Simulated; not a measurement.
CdSe (wurtzite, P6_3mc) under volume change, HSE06 (plane waves, PAW), the relaxed cell scaled uniformly, with c/a and fractional positions the same at each volume.

```csv
V (Å³/atom),E − E(relaxed) (meV/atom),P (GPa),gap on the k-mesh (eV)
26.403,43.7,5.85,1.77
27.274,18.3,3.57,1.69
28.144,4.3,1.63,1.61
29.015,0.0,-0.01,1.53
29.885,3.9,-1.39,1.45
30.756,14.7,-2.57,1.38
31.626,31.4,-3.56,1.30
```

### Question
What does a third-order Birch–Murnaghan fit give for V₀, B₀ and B′?

### Answer
V₀ = 29.01 Å³/atom, B₀ = 50.2 GPa, B′ = 4.5.

### Question
How does the gap respond to pressure near equilibrium?

### Answer
dE_g/d ln V ≈ -2.6 eV, so dE_g/dP = −(dE_g/d ln V)/B₀ ≈ 52 meV/GPa (for the gap sampled on this mesh).

Symmetry was held in the HSE06 relaxation. Scalar-relativistic: spin–orbit coupling is off unless named, which matters more the heavier the elements.

Potentials: the later of the program's two PAW sets.
